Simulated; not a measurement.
A starting guess for Mg:

```xyz
8
Lattice="5.7042 0.0000 0.0000 0.0000 5.7042 0.0000 0.0000 0.0000 5.7042" Properties=species:S:1:pos:R:3 pbc="T T T"
Mg     0.0000     0.0000     0.0000
Mg     2.8521     2.8521     2.8521
Mg     1.4260     0.0000     2.8521
Mg     4.2781     0.0000     2.8521
Mg     2.8521     1.4260     0.0000
Mg     2.8521     4.2781     0.0000
Mg     0.0000     2.8521     1.4260
Mg     0.0000     2.8521     4.2781
```

### Question
What pressure does plane-wave PAW PBE find here?

### Answer
0.4 GPa.

### Question
Cell and atoms are relaxed under the start's symmetry. What changes?

### Answer
The volume grows by 1.1 % and the energy changes by 0 meV/atom; space group Pm-3n. Structure at the end of this first relaxation, on a coarse k-mesh:
```xyz
8
Lattice="5.7241 0.0000 0.0000 0.0000 5.7241 0.0000 0.0000 0.0000 5.7241" Properties=species:S:1:pos:R:3 pbc="T T T"
Mg     0.0000     0.0000     0.0000
Mg     2.8621     2.8621     2.8621
Mg     1.4310     0.0000     2.8621
Mg     4.2931     0.0000     2.8621
Mg     2.8621     1.4310     0.0000
Mg     2.8621     4.2931     0.0000
Mg     0.0000     2.8621     1.4310
Mg     0.0000     2.8621     4.2931
```

The start of the workflow was typed in or built on a structure type; neither database checked (COD, Materials Project) lists it. It is not the phase usual at ambient conditions (space group No. 194). The cell was relaxed with PBE under the symmetry of its start; its stability against distortions is not shown here.

Potentials: the later of the program's two PAW sets.
